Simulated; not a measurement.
A starting guess for AlRu2C:

```xyz
8
Lattice="2.8851 0.0000 0.0000 -1.4426 2.4986 0.0000 0.0000 0.0000 12.8690" Properties=species:S:1:pos:R:3 pbc="T T T"
Al     1.4426     0.8329     3.2172
Al     0.0000     1.6657     9.6517
Ru     0.0000     1.6657     5.3399
Ru     1.4426     0.8329     7.5291
Ru     1.4426     0.8329    11.7744
Ru     0.0000     1.6657     1.0946
C      0.0000     0.0000     6.4345
C      0.0000     0.0000     0.0000
```

**Question.** What pressure and largest force component does PBEsol in a plane-wave PAW code find here?

**Answer.** 21.0 GPa and 2.75 eV/Å.

**Question.** Cell and atoms are relaxed under the start's symmetry. What changes?

**Answer.** The volume grows by 1.8 % and the energy changes by -104 meV/atom; space group P6_3/mmc. Structure at the end of this first relaxation, on a coarse k-mesh:
```xyz
8
Lattice="2.8539 0.0000 0.0000 -1.4269 2.4715 0.0000 0.0000 0.0000 13.3832" Properties=species:S:1:pos:R:3 pbc="T T T"
Al     1.4269     0.8238     3.3458
Al     0.0000     1.6477    10.0374
Ru     0.0000     1.6477     5.4068
Ru     1.4269     0.8238     7.9764
Ru     1.4269     0.8238    12.0984
Ru     0.0000     1.6477     1.2848
C      0.0000     0.0000     6.6916
C      0.0000     0.0000     0.0000
```

The start of the workflow was typed in or built on a structure type; neither database checked (COD, Materials Project) lists it. Whether it is the stable phase at ambient conditions was not checked. The cell was relaxed with PBEsol under the symmetry of its start; whether a distortion lowers the energy is not shown. No spin polarisation was allowed.

Potentials: the earlier of the program's two PAW sets. The files were generated under PBE; for other functionals the program regenerates the frozen cores, and for LDA and PBEsol the local potential too.
